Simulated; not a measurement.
ZrGeS in space group P4/nmm (No. 129; Zr on 2c, S on 2c, Ge on 2a) under volume change, PBE (plane waves, PAW), shape and atoms relaxed at each volume.

```
V (Å³/atom)  E − E(relaxed) (meV/atom)  P (GPa)
-----------  -------------------------  -------
16.330                               ?        ?
16.868                            26.8     8.44
17.407                             6.3     3.86
17.945                             0.0     0.00
18.483                             5.7    -3.29
19.022                            21.6    -6.08
19.560                               ?        ?
```

Task: What belongs in the gaps?

Result: 
- 16.330, E − E(relaxed) (meV/atom): 63.9
- 16.330, P (GPa): 13.84
- 19.560, E − E(relaxed) (meV/atom): 46.0
- 19.560, P (GPa): -8.42

Task: What does a third-order Birch–Murnaghan fit give for V₀, B₀ and B′?

Result: V₀ = 17.94 Å³/atom, B₀ = 119 GPa, B′ = 4.5.

The workflow started from an entry of the Crystallography Open Database (COD). Whether it is the stable phase at ambient conditions was not checked. The cell was relaxed with PBE under the symmetry of its start; its stability against distortions is not shown here. The run is not spin-polarised. Scalar-relativistic: spin–orbit coupling is off unless named, which matters more the heavier the elements.

Potentials: the later of the program's two PAW sets.
